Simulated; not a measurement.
In plane-wave PAW LDA, Ca$_{3}$AsN in the anti-perovskite structure (Pm-3m) relaxes to a = 4.644 Å. As has 12 nearest neighbours from 3.28 Å (cuboctahedral); N has 6 nearest neighbours from 2.32 Å (octahedral). Its formation energy from the elements is -1.28 eV/atom, with no fitted shifts.

It is gapped at this level: 0.54 eV (direct). The valence maximum lies at Γ and the conduction minimum at Γ.

An equation-of-state fit gives a bulk modulus of 71.9 GPa. The relaxed-ion elastic constants in GPa are C11 = 168, C12 = 24.1, C44 = 52.4. The elastic constants imply a Debye temperature near 500 K. Perturbation theory gives ε∞ = 9.90. Letting the ions move raises it to ε0 = 35.9. Born charges are Ca +2.52, As -3.24, N -4.31 e. The phonon dispersion is unstable, down to 53i cm⁻¹. Without the LO–TO term the highest mode at Γ lies at 379 cm^-1.

The first step of the workflow began from a Materials Project structure, measured or hypothetical; the Crystallography Open Database copy checked does not list it. COD files the formula under space group No. 62. Its standing as an ambient phase is unchecked. The cell was relaxed with LDA under the symmetry of its start. The references are the lowest solids computed at this level, not always the standard phases (solids in place of the gases). Scalar-relativistic: spin–orbit coupling is off unless named, which matters more the heavier the elements.

Potentials: the later of the program's two PAW sets.
